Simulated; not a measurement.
ScAu (CsCl type), relaxed and computed with several functionals (plane waves, PAW).

```json
[
 {"functional": "PBEsol", "a (Å)": "3.357", "ΔH_f (eV/atom)": "-0.83"},
 {"functional": "r²SCAN", "a (Å)": "3.384", "ΔH_f (eV/atom)": "-0.88"},
 {"functional": "LDA", "a (Å)": "[?]", "ΔH_f (eV/atom)": "[?]"}
]
```

### Question
Some entries are withheld; supply them.

### Answer

- LDA, a (Å): 3.321
- LDA, ΔH_f (eV/atom): -0.86

Standing as an ambient phase not checked: ScAu, CsCl type. All cells were relaxed under the symmetry of their starts (and spin orders); stability against distortions was not tested throughout. Rows with no word on spin ran without spin polarisation. Scalar-relativistic: spin–orbit coupling is off unless named, which matters more the heavier the elements.

Potentials: the later of the program's two PAW sets.

The program is a plane-wave DFT code.

Formation energies count from the lowest solids of the elements computed at the same level, not from gases.
